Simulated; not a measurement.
Re (dhcp (α-La type)), relaxed with PBE+D3(BJ) (plane waves, PAW): a = b = 2.7577 Å, c = 8.8993 Å, α = β = 90.00°, γ = 120.00°.

### Question
The same phase is relaxed and computed with r²SCAN+D4 in the same code. What is the cell now?

### Answer
a = b = 2.7543 Å, c = 8.8943 Å, α = β = 90.00°, γ = 120.00°.

Not the usual ambient phase: Re, dhcp (α-La type). All cells were relaxed under the symmetry of their starts (and spin orders); stability against distortions was not tested throughout. Rows with no word on spin ran without spin polarisation. Scalar-relativistic: spin–orbit coupling is off unless named, which matters more the heavier the elements.

Potentials: the earlier of the program's two PAW sets. The files were generated under PBE; for other functionals the program regenerates the frozen cores, and for LDA and PBEsol the local potential too.

The program is a plane-wave DFT code.
